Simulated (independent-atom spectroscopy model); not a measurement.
Simulated for a thin foil from relativistic binary-encounter-Bethe cross sections with tabulated yields, Coster-Kronig feeding and branching; no absorption or detector response. Only a fixed set of main lines is modelled (Kα, Kβ; from Sc Lℓ, Lη, Lα, Lβ1-4,6,15, Lγ1-3; from Gd Mα and Mβ, which are rough), and Siegbahn partners within 80 eV are merged at their weighted mean. Lines under 0.5 % are left out. Conditions: 200 keV beam, spectrum up to 40 keV.

**Question.** Every element of the compound shows at least one peak. Which elements are present, and in what ratio?

```
energy (keV)  relative intensity
       2.270                48.7
       2.362                25.6
       2.422               100.0
       2.525                51.0
       8.953                 1.6
       9.419                 3.2
      10.172                 3.1
      10.268                27.5
      10.731                 6.1
      10.839                53.7
      11.712                0.56
      11.931                 1.4
      12.213                10.7
      12.269                 5.8
      12.390                 1.5
      12.480                0.79
      12.691                 2.7
      12.976                11.6
      13.024                20.5
      13.211                 2.9
      14.291                 2.2
      15.248                 4.2
      15.582                0.69
      15.709                0.81
```

In this model the signal per atom, relative to the largest, is 0.974 for the peak at 2.270, 1.00 for the peak at 2.422.

**Answer.** TlBi₂. Assignments: 2.270 Tl Mα1,2, 2.362 Tl Mβ, 2.422 Bi Mα1,2, 2.525 Bi Mβ, 8.953 Tl Lℓ, 9.419 Bi Lℓ, 10.172 Tl Lα2, 10.268 Tl Lα1, 10.731 Bi Lα2, 10.839 Bi Lα1, 11.712 Bi Lη, 11.931 Tl Lβ4, 12.213 Tl Lβ1, 12.269 Tl Lβ2,15, 12.390 Tl Lβ3, 12.480 Bi Lβ6, 12.691 Bi Lβ4, 12.976 Bi Lβ2,15, 13.024 Bi Lβ1, 13.211 Bi Lβ3, 14.291 Tl Lγ1, 15.248 Bi Lγ1, 15.582 Bi Lγ2, 15.709 Bi Lγ3. Intensity over signal per atom gives Tl 48.7/0.974 ≈ 50, Bi 100.0/1.00 ≈ 100, in the ratio 1 : 2.
